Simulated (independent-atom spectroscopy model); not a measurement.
**Hf₂GaSb₃: ion backscattering**

Material: Hf₂GaSb₃, density 9.923 g/cm³ (from a DFT-relaxed cell). Simulated ion backscattering from a thin film (Rutherford cross sections with L'Ecuyer screening, mean atomic weights, no energy loss or resonances); ideal resolution, and atoms about as light as the ion give no peak.

Input settings:

```yaml
task: "rbs"
elements: ["Hf", "Ga", "Sb"]
counts: [2, 1, 3]
density: 9.923   # g/cm^3
ion: "He"
ion_energy: 1.0   # MeV
scattering_angle: 170   # deg
```

Conditions: 1 MeV ⁴He ions, scattering angle 170°.

```
energy (keV)  assignment  relative intensity  kinematic factor  cross section (b/sr)
         796          Ga                 9.4            0.7960                  4.97
         878          Sb                76.0            0.8776                  13.4
         915          Hf               100.0            0.9148                  26.4
```

Question: How do the shares of the listed intensity compare with the atomic fractions?

Answer: Hf: 53.9 % of the intensity, 33.3 % of the atoms; Sb: 41.0 % of the intensity, 50.0 % of the atoms; Ga: 5.1 % of the intensity, 16.7 % of the atoms. The Rutherford cross section grows roughly as Z².
